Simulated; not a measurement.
Input:

Input:
```yaml
crystal:
  lattice:
    - [2.0246652356, 1.1689410188, 6.7394519975]
    - [-2.0246652356, 1.1689410188, 6.7394519975]
    - [0.0, -2.3378820376, 6.7394519975]
  atoms:
    - { symbol: La, position: [0.7418433985, 0.7418433985, 0.7418433985] }
    - { symbol: La, position: [0.2581566015, 0.2581566015, 0.2581566015] }
    - { symbol: O, position: [0.6227233994, 0.6227233994, 0.6227233994] }
    - { symbol: O, position: [0.3772766006, 0.3772766006, 0.3772766006] }
    - { symbol: F, position: [0.8706505351, 0.8706505351, 0.8706505351] }
    - { symbol: F, position: [0.1293494649, 0.1293494649, 0.1293494649] }
kpoints:
  mp_grid: { grid: [8, 8, 8] }
hamiltonian:
  xc: r2scan
  pseudopotentials: { kind: paw }
scf:
  occupations: { method: gaussian, width: 0.01 }
relax:
  f_tol: 0.01
  max_steps: 60
  cell: { stress_tol: 0.015 }
output: { eigenvalues: true }
```

Output (shortened):

```
basis.fft_grid_basis auto: the FFT boxes are laid along the combinations [[1, 0, -1], [0, 1, -1], [0, 0, 1]] of the cell's own vectors, 4.049, 4.049 and 7.133 …
Pseudopotential: La, paw, valence charge 11
Pseudopotential: O, paw, valence charge 6
Pseudopotential: F, paw, valence charge 7
Functional definition: r2SCAN
Crystal: 6 atoms, lattice volume = 95.702 Å³
Basis set: ecut = 500 eV, 2443 PW (Γ), FFT grids on a1−a3, a2−a3, a3, exchange–correlation on 120×120×216 points (64 copies of the dense FFT grid, shifted against one another)
Bands: 30, of which v1, the nominal top of the filled ones, is band 24 counted from 1 (23 counted from 0)
Symmetry: 12 space group operations
Space group: R-3m (ITA 166), of the structure as read, at distance tolerance 4.6e-5 Å
k-points: 65 of 512
SCF iter   1: F=—  HF=-15299.851413 eV  |F-HF|=—  |Δ(HF+E_count)|=         —  Δρ=1.28e-2  dr2=1.92e-1  dr2_τ=2.01e-1  ethr=1.77e-3  ⟨swp⟩=7.4  Hψ=9507  notcnv=0
preconditioner: auto → Resta (q_TF=auto, 2.432 Å⁻¹)
SCF iter   2: F=—  HF=-15299.983706 eV  |F-HF|=—  |Δ(HF+E_count)|=   1.32e-1  Δρ=5.72e-3  dr2=1.74e-2  dr2_τ=5.18e-3  ethr=4.01e-4  ⟨swp⟩=5.0  Hψ=4750  notcnv=0  defer=88
SCF iter   3: F=—  HF=-15299.980051 eV  |F-HF|=—  |Δ(HF+E_count)|=   3.66e-3  Δρ=2.11e-3  dr2=3.53e-3  dr2_τ=3.62e-4  ethr=3.62e-5  ⟨swp⟩=5.3  Hψ=4400  notcnv=0  defer=89
SCF iter   4: F=—  HF=-15299.979436 eV  |F-HF|=—  |Δ(HF+E_count)|=   6.14e-4  Δρ=6.27e-4  dr2=2.50e-4  dr2_τ=4.51e-5  ethr=7.36e-6  ⟨swp⟩=5.7  Hψ=4577  notcnv=0  defer=90
SCF iter   5: F=—  HF=-15299.979461 eV  |F-HF|=—  |Δ(HF+E_count)|=   2.41e-5  Δρ=2.91e-4  dr2=5.11e-5  dr2_τ=6.65e-6  ethr=5.21e-7  ⟨swp⟩=2.5  Hψ=3552  notcnv=0  defer=88
SCF iter   6: F=—  HF=-15299.979465 eV  |F-HF|=—  |Δ(HF+E_count)|=   4.29e-6  Δρ=5.87e-5  dr2=3.04e-6  dr2_τ=2.22e-7  ethr=1.07e-7  ⟨swp⟩=2.0  Hψ=3684  notcnv=0  defer=88
SCF iter   7: F=—  HF=-15299.979466 eV  |F-HF|=—  |Δ(HF+E_count)|=   1.18e-6  Δρ=4.31e-5  dr2=1.89e-6  dr2_τ=1.03e-7  ethr=6.33e-9  ⟨swp⟩=2.0  Hψ=3423  notcnv=0  defer=88
SCF iter   8: F=—  HF=-15299.979466 eV  |F-HF|=—  |Δ(HF+E_count)|=   2.98e-7  Δρ=1.30e-5  dr2=1.72e-7  dr2_τ=3.23e-9  ethr=3.93e-9  ⟨swp⟩=2.0  Hψ=2864  notcnv=0  defer=88
SCF iter   9: F=-15299.979466 eV  HF=-15299.979466 eV  |F-HF|=2.38e-10  |Δ(HF+E_count)|=   2.79e-8  Δρ=1.22e-6  dr2=1.57e-9  dr2_τ=7.71e-11  ethr=2.08e-10  ⟨swp⟩=14.4  Hψ=10324  notcnv=0
SCF 1 converged in 9 iterations: F = -15299.979466 eV  dr2 = 1.57e-9
relax step   1: F+E_penalty+E_count = -15299.97946571 eV  Δ(F+E_penalty+E_count) = +0.000e0 eV  max|allowed force component| = 1.024e-2 eV/Å  Δτ_max = 0.0000 Å  P = -0.018 GPa  Ω = 95.702 Å³  (9 SCF iters, dr2 threshold 1.00e-7 eV, accepted)
Crystal: 6 atoms, lattice volume = 95.661 Å³
iter 1 solved again at ethr=9.90e-8 eV; its pass at ethr=3.10e-3 eV (dr2=4.75e-5 eV) is discarded
SCF iter   1: F=—  HF=-15299.979296 eV  |F-HF|=—  |Δ(HF+E_count)|=         —  Δρ=2.74e-4  dr2=4.46e-5  dr2_τ=9.78e-4  ethr=9.90e-8  ⟨swp⟩=3.2  Hψ=13698  notcnv=0
preconditioner: auto → Resta (q_TF=auto, 2.432 Å⁻¹)
SCF iter   2: F=—  HF=-15299.979347 eV  |F-HF|=—  |Δ(HF+E_count)|=   5.09e-5  Δρ=1.29e-4  dr2=1.03e-5  dr2_τ=8.18e-7  ethr=9.29e-8  ⟨swp⟩=2.0  Hψ=3575  notcnv=0
SCF iter   3: F=—  HF=-15299.979345 eV  |F-HF|=—  |Δ(HF+E_count)|=   1.81e-6  Δρ=4.47e-5  dr2=1.65e-6  dr2_τ=1.94e-7  ethr=2.14e-8  ⟨swp⟩=2.0  Hψ=3510  notcnv=0
SCF iter   4: F=—  HF=-15299.979346 eV  |F-HF|=—  |Δ(HF+E_count)|=   9.35e-7  Δρ=1.94e-5  dr2=3.45e-7  dr2_τ=4.32e-8  ethr=3.44e-9  ⟨swp⟩=2.0  Hψ=3250  notcnv=0
SCF iter   5: F=—  HF=-15299.979346 eV  |F-HF|=—  |Δ(HF+E_count)|=   5.42e-8  Δρ=5.97e-6  dr2=4.16e-8  dr2_τ=2.88e-9  ethr=7.18e-10  ⟨swp⟩=2.0  Hψ=3254  notcnv=0
SCF iter   6: F=—  HF=-15299.979346 eV  |F-HF|=—  |Δ(HF+E_count)|=   2.14e-8  Δρ=4.42e-6  dr2=1.19e-8  dr2_τ=1.24e-9  ethr=8.68e-11  ⟨swp⟩=2.0  Hψ=3380  notcnv=0
SCF iter   7: F=-15299.979346 eV  HF=-15299.979346 eV  |F-HF|=6.93e-10  |Δ(HF+E_count)|=   1.42e-9  Δρ=9.81e-7  dr2=7.00e-10  dr2_τ=4.68e-11  ethr=1.37e-11  ⟨swp⟩=5.3  Hψ=7764  notcnv=0
SCF 2 converged in 7 iterations: F = -15299.979346 eV  dr2 = 7.00e-10
relax step   2: F+E_penalty+E_count = -15299.97934625 eV  Δ(F+E_penalty+E_count) = +1.195e-4 eV  max|allowed force component| = 4.957e-2 eV/Å  Δτ_max = 0.0034 Å  P = +0.008 GPa  Ω = 95.661 Å³  energy of the carried Pulay correction = +2.389e-5 eV  (7 SCF …
Crystal: 6 atoms, lattice volume = 95.685 Å³
iter 1 solved again at ethr=7.07e-8 eV; its pass at ethr=3.10e-3 eV (dr2=3.39e-5 eV) is discarded
SCF iter   1: F=—  HF=-15299.979464 eV  |F-HF|=—  |Δ(HF+E_count)|=         —  Δρ=2.17e-4  dr2=3.25e-5  dr2_τ=5.14e-4  ethr=7.07e-8  ⟨swp⟩=4.0  Hψ=14225  notcnv=0
preconditioner: auto → Resta (q_TF=auto, 2.432 Å⁻¹)
SCF iter   2: F=—  HF=-15299.979491 eV  |F-HF|=—  |Δ(HF+E_count)|=   2.71e-5  Δρ=1.01e-4  dr2=6.31e-6  dr2_τ=5.24e-7  ethr=6.76e-8  ⟨swp⟩=2.0  Hψ=3322  notcnv=0
SCF iter   3: F=—  HF=-15299.979488 eV  |F-HF|=—  |Δ(HF+E_count)|=   2.52e-6  Δρ=3.76e-5  dr2=1.13e-6  dr2_τ=1.42e-7  ethr=1.32e-8  ⟨swp⟩=3.0  Hψ=3516  notcnv=0
SCF iter   4: F=—  HF=-15299.979489 eV  |F-HF|=—  |Δ(HF+E_count)|=   9.60e-7  Δρ=1.45e-5  dr2=2.03e-7  dr2_τ=2.55e-8  ethr=2.35e-9  ⟨swp⟩=2.0  Hψ=3315  notcnv=0
SCF iter   5: F=—  HF=-15299.979489 eV  |F-HF|=—  |Δ(HF+E_count)|=   5.23e-8  Δρ=3.90e-6  dr2=2.13e-8  dr2_τ=1.29e-9  ethr=4.24e-10  ⟨swp⟩=2.0  Hψ=3298  notcnv=0
SCF iter   6: F=—  HF=-15299.979489 eV  |F-HF|=—  |Δ(HF+E_count)|=   1.02e-8  Δρ=2.36e-6  dr2=3.40e-9  dr2_τ=3.07e-10  ethr=4.44e-11  ⟨swp⟩=2.0  Hψ=3235  notcnv=0
SCF iter   7: F=—  HF=-15299.979489 eV  |F-HF|=—  |Δ(HF+E_count)|=  1.09e-11  Δρ=7.20e-7  dr2=4.04e-10  dr2_τ=2.72e-11  ethr=7.09e-12  ⟨swp⟩=2.0  Hψ=3257  notcnv=0
SCF iter   8: F=—  HF=-15299.979489 eV  |F-HF|=—  |Δ(HF+E_count)|=  2.26e-10  Δρ=1.17e-7  dr2=1.65e-11  dr2_τ=8.76e-13  ethr=1.00e-12  ⟨swp⟩=2.0  Hψ=3409  notcnv=0
SCF iter   9: F=-15299.979489 eV  HF=-15299.979489 eV  |F-HF|=1.82e-12  |Δ(HF+E_count)|=  1.46e-11  Δρ=2.46e-8  dr2=5.91e-13  dr2_τ=2.98e-14  ethr=1.00e-12  ⟨swp⟩=5.6  Hψ=8881  notcnv=0
the search or the solves at the SCF's close seem to have found levels that the self-consistency loop had missed (the run counts 1) …
SCF 3 converged in 9 iterations: F = -15299.979489 eV  dr2 = 5.91e-13
relax step   3: F+E_penalty+E_count = -15299.97948906 eV  Δ(F+E_penalty+E_count) = -2.335e-5 eV  max|allowed force component| = 1.066e-3 eV/Å  Δτ_max = 0.0009 Å  P = +0.001 GPa  Ω = 95.685 Å³  energy of the carried Pulay correction = +9.753e-6 eV  (9 SCF iters, accepted)
Crystal: 6 atoms, lattice volume = 95.685 Å³
iter 1 solved again at ethr=9.14e-9 eV; its pass at ethr=3.10e-3 eV (dr2=4.39e-6 eV) is discarded
SCF iter   1: F=—  HF=-15299.979477 eV  |F-HF|=—  |Δ(HF+E_count)|=         —  Δρ=1.14e-6  dr2=1.33e-10  dr2_τ=5.99e-10  ethr=9.14e-9  ⟨swp⟩=4.9  Hψ=16917  notcnv=0
preconditioner: auto → Resta (q_TF=auto, 2.432 Å⁻¹)
SCF iter   2: F=—  HF=-15299.979477 eV  |F-HF|=—  |Δ(HF+E_count)|=   8.68e-8  Δρ=6.02e-7  dr2=3.65e-11  dr2_τ=5.84e-11  ethr=1.00e-12  ⟨swp⟩=3.2  Hψ=4049  notcnv=0
SCF iter   3: F=-15299.979477 eV  HF=-15299.979477 eV  |F-HF|=5.46e-12  |Δ(HF+E_count)|=  1.02e-10  Δρ=1.23e-7  dr2=2.83e-12  dr2_τ=3.45e-12  ethr=1.00e-12  ⟨swp⟩=7.5  Hψ=10499  notcnv=0
SCF 4 converged in 3 iterations: F = -15299.979477 eV  dr2 = 2.83e-12
relax step   4: F+E_penalty+E_count = -15299.97947662 eV  Δ(F+E_penalty+E_count) = +1.245e-5 eV  max|allowed force component| = 1.062e-3 eV/Å  Δτ_max = 0.0000 Å  P = +0.001 GPa  Ω = 95.685 Å³  stress off target by 2.65e-3 GPa  SCF on the basis re-selected at …
basis re-selected at this cell: Δ(F+E_penalty+E_count) = +1.245e-5 eV, ΔP = +0.000 GPa vs the last step
the relaxation is at rest under the 12 symmetry operations that the run kept from its start: a minimum is not shown …
SCF converged after 3 iterations
Stability not checked: this state was not tested for a lower state beside it, because too few of the mixer's solves of this state at the end of the SCF gave a …
Free energy (F): -15299.979477 eV
Harris-Foulkes:  -15299.979477 eV  (|F-HF|=5.46e-12)
Internal energy: -15299.979477 eV  (E = F + TS)
E sigma→0 (E₀):  -15299.979477 eV
Fermi energy:    10.341807 eV
--- Per-component energies (eV) ---
  E_band       = -121.909031
  E_kinetic    = 1155.527018
  E_local      = -2444.209380  (includes V_loc(G=0)·N_el)
  E_nonlocal   = 429.525107
  E_hartree    = 899.800886
  E_xc         = -573.575402
  E_vxc        = -770.065645  (∫ρ·V_xc dr)
  E_paw        = -11602.054483  (= ΣΔE_a)
  E_vpaw       = -339.502229  (= ΣTr[D̂ρ^β])
  E_aug_tail   = 0.004075  (compensation charges beyond the density's cutoff)
  E_vtau       = 47.210247  (kinetic-family band-sum trace: ∫τ·v_τ [+ j·A + Jᵃ·Aᵃ] dr)
  E_ewald      = -3165.007657
  E_core_change = 0.010360  (= ΣΔE_core)
  E_smearing   =  0.000000  (= −TS)
  E_closure    = 0.000000  (closes the sum)
  Σ components = -15299.979477   (vs F -15299.979477, Δ=0.00e0)
  [band-id]    e_kinetic+e_local+e_nonlocal+2·e_hartree+e_vxc+e_vpaw+e_augmentation_tail+e_vtau = -121.909036   (vs E_band -121.909031, Δ=-5.07e-6)
--- Forces (eV/Å), atoms counted from 1 ---
  atom   1  La     0.00000000     0.00000000    -0.00002321
  atom   2  La     0.00000000     0.00000000     0.00002321
  atom   3  O      0.00000000     0.00000000     0.00004214
  atom   4  O      0.00000000     0.00000000    -0.00004214
  atom   5  F      0.00000000     0.00000000     0.00106194
  atom   6  F      0.00000000     0.00000000    -0.00106194
  max |Σ_I F_I| component: 2.17e-19 eV/Å
--- Stress (GPa, compression-positive) ---
       -0.000117       0.000000       0.000000
        0.000000      -0.000117       0.000000
        0.000000       0.000000       0.002650
  P = ⅓ Tr σ = 0.0008 GPa (0.008 kbar)
--- Band table (eV; the first three rows and the last of 65) ---
  k-point 0: bands = ["-22.7296", "-22.5326", "-15.5314", "-15.1867", "-9.2839", "-8.3645", "-5.8058", "-5.8058", "-5.6060", "-5.6060", "-5.5865", "-4.8102", "3.3717", "3.5266", "3.5266", "4.1778", "4.1778", "4.5125", "6.6059", "6.6139", "6.6139", "6.7812", …
  k-point 1: bands = ["-22.7049", "-22.5218", "-15.5331", "-15.2161", "-9.3688", "-8.5799", "-5.8389", "-5.6692", "-5.6450", "-5.6196", "-5.5507", "-4.7329", "3.4223", "3.5784", "3.6538", "4.2731", "4.2844", "4.4378", "6.5089", "6.6049", "6.6567", "6.7626", …
  k-point 2: bands = ["-22.6413", "-22.4984", "-15.5356", "-15.2908", "-9.5510", "-9.0148", "-5.9163", "-5.7810", "-5.7371", "-5.5983", "-5.1714", "-4.5521", "3.5948", "3.6965", "3.8261", "4.3898", "4.4388", "4.4811", "6.2629", "6.6332", "6.7137", "6.9365", …
  k-point 64: bands = ["-22.6722", "-22.5936", "-15.5170", "-15.1869", "-9.3121", "-8.3670", "-5.7620", "-5.7620", "-5.6534", "-5.6534", "-5.4550", "-4.9530", "3.6294", "3.6535", "3.6535", "4.0867", "4.0867", "4.5396", "6.3147", "6.5818", "6.5818", "6.7402", …
--- Relaxed structure (3 steps of the walk, 2 accepted, 1 SCFs on fresh bases) ---
  F+E_penalty+E_count = -15299.97947662 eV   max|allowed force component| = 1.062e-3 eV/Å   (the final SCF, on the basis selected at the relaxed cell)
  cell:  # Å, volume = 95.6852 Å³
    - [2.024324815122716, 1.1687444769383397, 6.740522104600168]
    - [-2.024324815122716, 1.1687444769383397, 6.740522104600168]
    - [0.0, -2.3374889538766794, 6.740522104600168]
  atoms:
    - { symbol: La, position: [0.7418599445280326, 0.7418599445280326, 0.7418599445280326] }
    - { symbol: La, position: [0.25814005547196733, 0.25814005547196733, 0.25814005547196733] }
    - { symbol: O, position: [0.62276920653512, 0.62276920653512, 0.62276920653512] }
    - { symbol: O, position: [0.3772307934648799, 0.3772307934648799, 0.3772307934648799] }
    - { symbol: F, position: [0.8706365270224834, 0.8706365270224834, 0.8706365270224834] }
    - { symbol: F, position: [0.1293634729775166, 0.1293634729775166, 0.1293634729775166] }
```

Cost: about 2.4 core-minutes (a rough figure) on shared cores.

The first step of the workflow began from a Materials Project structure, measured or hypothetical; the Crystallography Open Database files this formula in space group No. 166, but the cells were not matched. Whether it is the stable phase at ambient conditions was not checked. The cell was relaxed with r²SCAN under the symmetry of its start; whether a distortion lowers the energy is not shown. Scalar-relativistic: spin–orbit coupling is off unless named, which matters more the heavier the elements.

Potentials: the later of the program's two PAW sets.

The program is a plane-wave DFT code.
